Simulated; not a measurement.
# Relaxation of ScZn

Theory: DFT PBEsol, scalar-relativistic, plane waves, PAW. (420 eV cutoff, 12×12×12 k-mesh, Gaussian smearing of 0.10 eV, no spin polarisation)

What was changed in ScHg: Hg → Zn on all its sites, cell and atoms relaxed.

Command:

```bash
dft run input.yaml --threads 1 --pin off --max-ram 2560MiB --backend cpu --events-out ev --progress --plain --runs-dir out
```

Input:

```yaml
crystal:
  lattice:
    - [3.3883336846, 0.0, 0.0]
    - [0.0, 3.3883336846, 0.0]
    - [0.0, 0.0, 3.3883336846]
  atoms:
    - { symbol: Sc, position: [0.5, 0.5, 0.5] }
    - { symbol: Zn, position: [0.0, 0.0, 0.0] }
basis:
  ecutwfc: 420
kpoints:
  mp_grid: { grid: [12, 12, 12] }
hamiltonian:
  xc: pbesol
scf:
  occupations: { method: gaussian, width: 0.1 }
output:
  forces: true
  stress: true
  eigenvalues: true
relax:
  adjacent_minimum: "off"
  f_tol: 0.01
  max_steps: 60
  cell: { stress_tol: 0.1 }
```

F is the free energy. Steps run on the plane waves of an earlier cell, but the last one, and at times one on the way, on a freshly chosen basis, so a repeated geometry can differ a little in energy.

Steps:

| step | F − F(1) (eV) | largest force component (eV/Å) | V (Å³/atom) | P (GPa) |
| --- | --- | --- | --- | --- |
| 1 | 0.0000 | 0.000 | 19.450 | -5.52 |
| 2 | -0.0356 | 0.000 | 17.210 | 4.09 |
| 3 | -0.0541 | 0.000 | 18.097 | -0.47 |
| 4 | -0.0545 | 0.000 | 17.996 | -0.01 |
| 5 | -0.0538 | 0.000 | 17.996 | -0.02 |

Relaxed structure:

```yaml
crystal:
  lattice:
    - [3.30171, 0.00000, 0.00000]
    - [0.00000, 3.30171, 0.00000]
    - [0.00000, 0.00000, 3.30171]
  atoms:
    - { symbol: Sc, position: [0.50000, 0.50000, 0.50000] }
    - { symbol: Zn, position: [0.00000, 0.00000, 0.00000] }
```

The structure is cubic, space group Pm-3m (No. 221). The conventional cell has a = 3.302 Å, b = 3.302 Å, c = 3.302 Å, α = 90.00°, β = 90.00°, γ = 90.00°. Sc (site symmetry m-3m) is surrounded by 8 Zn at 2.86 Å. Zn (site symmetry m-3m) is surrounded by 8 Sc at 2.86 Å.

The run converged. It took 8.6 s on 1 thread of Intel(R) Xeon(R) 6975P-C (Granite Rapids), on a shared host, peak memory 0.42 GiB.